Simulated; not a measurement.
RbCl (CsCl type, space group No. 221), the unnamed program at the r²SCAN level (PAW), all energies at zero smearing, with the estimated change up to a 700 eV cutoff added, with one set of potentials and settings (totals compare only within such a set). Cell of 2 atoms (1 Rb, 1 Cl): -4365.925 eV.

```
element            reference phase  E (eV/atom)
-------  -------------------------  -----------
Rb       Cmcm, 2 atoms in the cell   -3278.0015
Cl       Cmce, 4 atoms in the cell   -1083.6259
```

Formation energy per atom, worked out: (-4365.925 − 1×(-3278.0015) − 1×(-1083.6259))/2 = -2.149 eV/atom (-207 kJ per mol of atoms), at 0 K, without zero-point energy or fitted corrections.

Space group Pm-3m (CsCl type). The workflow started from a Materials Project entry (that database holds measured and hypothetical structures alike); the Crystallography Open Database files this formula in space group No. 221, but the cells were not matched. It is not the phase usual at ambient conditions (space group No. 225). The cell was relaxed with r²SCAN under the symmetry of its start; phonons on a q-mesh show no instability. The references are the lowest solids computed at this level, not always the standard phases (solids in place of the gases).

Potentials: the later of the program's two PAW sets.
